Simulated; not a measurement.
A starting guess for CuTiS$_{2}$:

```yaml
crystal:
  lattice:
    - [3.42000, 0.00000, 0.00000]
    - [-1.71000, 2.96181, 0.00000]
    - [0.00000, 0.00000, 5.52680]
  atoms:
    - { symbol: S, position: [0.66667, 0.33333, 0.74684] }
    - { symbol: Ti, position: [0.00000, 0.00000, 0.00000] }
    - { symbol: S, position: [0.33333, 0.66667, 0.25316] }
    - { symbol: Cu, position: [0.00000, 0.00000, 0.50000] }
```

Q: What pressure and largest force component does plane-wave PAW r²SCAN+D4 find here?

A: 10.6 GPa and 0.19 eV/Å.

Q: Cell and atoms are relaxed under the start's symmetry. What changes?

A: The volume grows by 7.4 % and the energy changes by -42 meV/atom; space group P-3m1. Structure at the end of this first relaxation, on an 11×11×6 k-mesh:
```yaml
crystal:
  lattice:
    - [3.44443, 0.00000, 0.00000]
    - [-1.72222, 2.98297, 0.00000]
    - [0.00000, 0.00000, 5.85022]
  atoms:
    - { symbol: S, position: [0.66667, 0.33333, 0.75005] }
    - { symbol: Ti, position: [0.00000, 0.00000, 0.00000] }
    - { symbol: S, position: [0.33333, 0.66667, 0.24995] }
    - { symbol: Cu, position: [0.00000, 0.00000, 0.50000] }
```

A made-up cell: 1T-TiS$_{2}$ with one Cu per cell put on the octahedral site between the layers; neither database checked (COD, Materials Project) lists it. Its standing as an ambient phase is unchecked. The r²SCAN+D4 relaxation kept the symmetry of its start; its stability against distortions is not shown here. The run is not spin-polarised.

Potentials: the later of the program's two PAW sets.
